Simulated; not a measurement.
ScPt3 (Cu3Au type)

```yaml
crystal:
  lattice:
    - [4.00578, 0.00000, 0.00000]
    - [0.00000, 4.00578, 0.00000]
    - [0.00000, 0.00000, 4.00578]
  atoms:
    - { symbol: Sc, position: [0.00000, 0.00000, 0.00000] }
    - { symbol: Pt, position: [0.50000, 0.50000, 0.00000] }
    - { symbol: Pt, position: [0.00000, 0.50000, 0.50000] }
    - { symbol: Pt, position: [0.50000, 0.00000, 0.50000] }
```

Equation-of-state scan: isotropic scaling of the cell above, V₀ being its volume. Symmetry pins the atoms to their sites.

Calculation: PBE (plane waves to 420 eV, PAW, scalar-relativistic). k mesh 12×12×12 (Γ-centred), Fermi-Dirac smearing 0.05 eV. Energies are smeared free energies. Compression counts positive. ScPt3 is run without spin polarisation. ScPt3 was relaxed with its symmetry unable to fall. Spin-orbit coupling is left out, though Pt is heavy. ΔE is measured from the relaxed starting cell. The last digit holds for this mesh only.

```
V (Å³/atom)  ΔE (meV/atom)
-----------  -------------
14.462               123.3
14.784                75.5
15.105            withheld
15.427                17.3
15.748                 4.2
16.069                 0.0
16.391                 3.8
16.712                14.7
17.034                31.9
17.355                54.6
17.676                82.1
```

Q: Fit a third-order Birch-Murnaghan form (E₀, V₀, B₀, B₀′ free) to the given rows and predict ΔE at V = 15.105.

A: Least squares on the 10 given rows: ΔE = E₀ + (9V₀B₀/16)·y²·[2 + (B₀′ − 4)y], y = (V₀/V)^(2/3) − 1, with V₀ = 16.070 Å³/atom, B₀ = 198.6 GPa (160.2 GPa = 1 eV/Å³; the term in eV is multiplied by 1000), B₀′ = 5.04, E₀ = 0.01 meV/atom; root-mean-square residual 0.03 meV/atom. At 15.105 the fit gives 40.7 meV/atom; the calculation gives 40.7 meV/atom, the same to the digits shown. For the pressure the fit gives 14.4 GPa against the computed 14.4 GPa.

(A scan under strain: stresses follow from slopes of the energy per volume, elastic moduli from its curvatures.)
